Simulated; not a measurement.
LaGa2 (space group P6/mmm)

```
LaGa2
1.0
    4.33246     0.00000     0.00000
   -2.16623     3.75202     0.00000
    0.00000     0.00000     4.45995
La Ga
1 2
Direct
  0.00000   0.00000   0.00000
  0.33333   0.66667   0.50000
  0.66667   0.33333   0.50000
```

The slice is a (1 -1 0 0) plane (indices of the conventional cell) through the point (0.000, 0.000, 0.000) (fractional), spanned by u = [110] and v = [001] in vectors of this cell: u (4.33 Å) and v (4.46 Å, at 90° to u). It covers one period; positions are fractions (u, v).

Method: PBE (plane waves to 420 eV, PAW, scalar-relativistic). k mesh 12×12×11. Inside the PAW spheres the values are not all-electron values, and peaks at nuclei hang on which shells count as valence. LaGa2 is run without spin polarisation. LaGa2 was relaxed with its symmetry unable to fall.

Three fields on this plane, each scaled to ten steps between its own extremes (0 low, 9 high; the total valence density on a logarithmic scale, the potential cut 8 eV below its top; x marks points blanked near nuclei; v = 0 in the bottom row):

Map A
```
|xxxxxxxx8410000110000148xxxxxxx|
|xxxxxxx973100011110001379xxxxxx|
|xxxxxxx962100112211001269xxxxxx|
|xxxxxx97410011233211001479xxxxx|
|xxxxxx85210012344321001258xxxxx|
|xxxx986310012345543210013689xxx|
|xx9975311012355665532101135799x|
|8876421001234566665432100124678|
|4432110012345667766543210011234|
|1110000113456677776654311000011|
|0000000124566677776665421000000|
|0000001234566777777665432100000|
|0000012345566666666665543210000|
|0000122345666666666666543221000|
|0001123445666666666666544321100|
|0001123445666666666666544321100|
|0001123445666666666666544321100|
|0000122345666666666666543221000|
|0000012345566666666665543210000|
|0000001234566777777665432100000|
|0000000124566677776665421000000|
|1110000113456677776654311000011|
|4432110012345667766543210011234|
|8876421001234566665432100124678|
|xx9975311012355665532101135799x|
|xxxx986310012345543210013689xxx|
|xxxxxx85210012344321001258xxxxx|
|xxxxxx97410011233211001479xxxxx|
|xxxxxxx962100112211001269xxxxxx|
|xxxxxxx973100011110001379xxxxxx|
|xxxxxxxx8410000110000148xxxxxxx|
|xxxxxxxx8410000110000148xxxxxxx|
```

Map B
```
|xxxxxxxx8632100000012368xxxxxxx|
|xxxxxxx975321000000123579xxxxxx|
|xxxxxxx975321100001123579xxxxxx|
|xxxxxx98643211111111234689xxxxx|
|xxxxxx87542221111112224578xxxxx|
|xxxx987543222222222222345789xxx|
|xx9987543322222332222233457899x|
|8877654333333333333333333456778|
|6555433323333444444333323334555|
|3333322223334444444433322223333|
|2222122223344555555443322221222|
|1111112233445556655544332211111|
|0000112233455666666554332211000|
|0000112234455666666554432211000|
|0000012234456667766654432210000|
|0000012234456667766654432210000|
|0000012234456667766654432210000|
|0000112234455666666554432211000|
|0000112233455666666554332211000|
|1111112233445556655544332211111|
|2222122223344555555443322221222|
|3333322223334444444433322223333|
|6555433323333444444333323334555|
|8877654333333333333333333456778|
|xx9987543322222332222233457899x|
|xxxx987543222222222222345789xxx|
|xxxxxx87542221111112224578xxxxx|
|xxxxxx98643211111111234689xxxxx|
|xxxxxxx975321100001123579xxxxxx|
|xxxxxxx975321000000123579xxxxxx|
|xxxxxxxx8632100000012368xxxxxxx|
|xxxxxxxx8642100000012468xxxxxxx|
```

Map C
```
|xxxxxxxx0025789999875200xxxxxxx|
|xxxxxxx000257899998752000xxxxxx|
|xxxxxxx000367899998763000xxxxxx|
|xxxxxx00014688999988641000xxxxx|
|xxxxxx00035789999998753000xxxxx|
|xxxx000024678999999876420000xxx|
|xx0000014578899999988754100000x|
|0000002356788999999887653200000|
|0000124567888888888888765421000|
|1123455677888888888888776554321|
|4445667788887777777788887766544|
|6667778888877665566778888877766|
|7778888888776554455677888888877|
|8888899888765443344567888998888|
|9999999988765433334567889999999|
|9999999988765432234567889999999|
|9999999988765433334567889999999|
|8888899888765443344567888998888|
|7778888888776554455677888888877|
|6667778888877665566778888877766|
|4445667788887777777788887766544|
|1123455677888888888888776554321|
|0000124567888888888888765421000|
|0000002356788999999887653200000|
|xx0000014578899999988754100000x|
|xxxx000024678999999876420000xxx|
|xxxxxx00035789999998753000xxxxx|
|xxxxxx00014688999988641000xxxxx|
|xxxxxxx000367899998763000xxxxxx|
|xxxxxxx000257899998752000xxxxxx|
|xxxxxxxx0025789999875200xxxxxxx|
|xxxxxxxx0025789999875200xxxxxxx|
```

Task: Assign the maps to these fields: electron localisation function (ELF); valence electron density; electrostatic potential energy of an electron, from the cell's mean.

Result: A is the electron localisation function (ELF); B is the valence electron density; C is the electrostatic potential energy of an electron, from the cell's mean.
